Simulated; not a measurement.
SiO₂:
```cif
data_O16Si8
_chemical_formula_sum 'Si8 O16'
_space_group_name_H-M_alt 'C2221'
_space_group_IT_number 20
_space_group_name_Hall 'C 2c 2'
_cell_length_a 4.89880
_cell_length_b 8.80309
_cell_length_c 8.13527
_cell_angle_alpha 90.000
_cell_angle_beta 90.000
_cell_angle_gamma 90.000
loop_
_atom_site_label
_atom_site_type_symbol
_atom_site_symmetry_multiplicity
_atom_site_Wyckoff_symbol
_atom_site_fract_x
_atom_site_fract_y
_atom_site_fract_z
_atom_site_occupancy
Si1 Si 8 c 0.09684 0.33620 0.43720 1
O1 O 8 c 0.15147 0.71950 0.05187 1
O2 O 4 b 0.00000 0.34593 0.25000 1
O3 O 4 a 0.30239 0.00000 0.00000 1
```
(The calculation used a cell of 12 atoms; values per cell refer to that cell.)

Relaxed with LDA.

**Question.** Decompose the optical modes at the zone centre into irreducible representations, and say which are infrared and Raman allowed.

**Answer.** Point group 222: Γ_opt = 8A + 9B1 + 8B2 + 8B3. Infrared: B1, B2, B3. Raman: A, B1, B2, B3.

**Question.** Assign frequencies (DFPT, LDA in a plane-wave PAW code; without the LO–TO term).

**Answer.** B1 51, B3 67, A 90, B2 124, A 207, B3 216, B1 243, A 264, B2 325, B1 327, B2 361, A 381, B3 406, B1 410, B3 428, B2 431, B1 443, A 444, B3 494, B2 688, A 756, B3 778, A 778, B1 782, B2 807, B1 1080, B2 1082, A 1083, B3 1085, B1 1102, B1 1164, B2 1174, B3 1255 cm⁻¹.

Subscripts of B labels follow the axes of the standard setting.

Space group C222_1. The workflow started from a Materials Project entry (that database holds measured and hypothetical structures alike); the Crystallography Open Database files this formula in space group No. 20, but the cells were not matched. It is not the phase usual at ambient conditions (space group No. 92, 152, 154). The LDA relaxation kept the symmetry of its start; phonons on a q-mesh show weakly imaginary modes.

Potentials: the later of the program's two PAW sets.
